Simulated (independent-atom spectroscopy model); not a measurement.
Simulated survey. Each area is atoms × Dirac-Hartree-Slater cross section × dipole angular factor (unpolarised light) × TPP-2M mean free path, with flat transmission and tabulated elemental binding energies, so there are no chemical shifts. The TPP-2M gap parameter is set to 0, which shortens the paths if the solid is an insulator. Listed are full shells bound by more than 14 eV, with kinetic energy above 150 eV and area above 1 % of the strongest (a doublet is listed only if both partners pass the cuts on binding and kinetic energy, and then whole if its stronger partner passes 1 %); Auger lines and the 2s levels of N, O and F are left out, and shallow levels are bands in real solids. Conditions: photon energy 1253.6 eV, 54.7° between source and analyser; density 6.685 g/cm³.

Task: Which composition gives this spectrum?

```tsv
binding energy (eV)	relative intensity
17.0	3.3
19.8	1.6
29.2	7.6
29.8	5.2
32.6	6.5
37.8	1.7
58.7	3.4
109.0	50.9
120.8	17.0
124.9	8.8
180.1	7.8
206.5	18.5
223.2	8.6
291.0	7.0
453.8	30.9
460.2	15.8
560.9	15.1
883.8	100.0
902.4	66.4
```

In this model the signal per atom, relative to the largest, is 1.00 for the peak at 883.8, 0.170 for the peak at 120.8, 0.309 for the peak at 453.8.

A. CeTiGe₃
B. CeTiGe
C. Ce₂TiGe
D. Ce₂TiGe₂

Result: B. Assignments: 17.0 Ce 5p3/2, 19.8 Ce 5p1/2, 29.2 Ge 3d5/2, 29.8 Ge 3d3/2, 32.6 Ti 3p, 37.8 Ce 5s, 58.7 Ti 3s, 109.0 Ce 4d, 120.8 Ge 3p3/2, 124.9 Ge 3p1/2, 180.1 Ge 3s, 206.5 Ce 4p3/2, 223.2 Ce 4p1/2, 291.0 Ce 4s, 453.8 Ti 2p3/2, 460.2 Ti 2p1/2, 560.9 Ti 2s, 883.8 Ce 3d5/2, 902.4 Ce 3d3/2. Intensity over signal per atom gives Ce 100.0/1.00 ≈ 100, Ge 17.0/0.170 ≈ 100, Ti 30.9/0.309 ≈ 100, in the ratio 1 : 1 : 1.
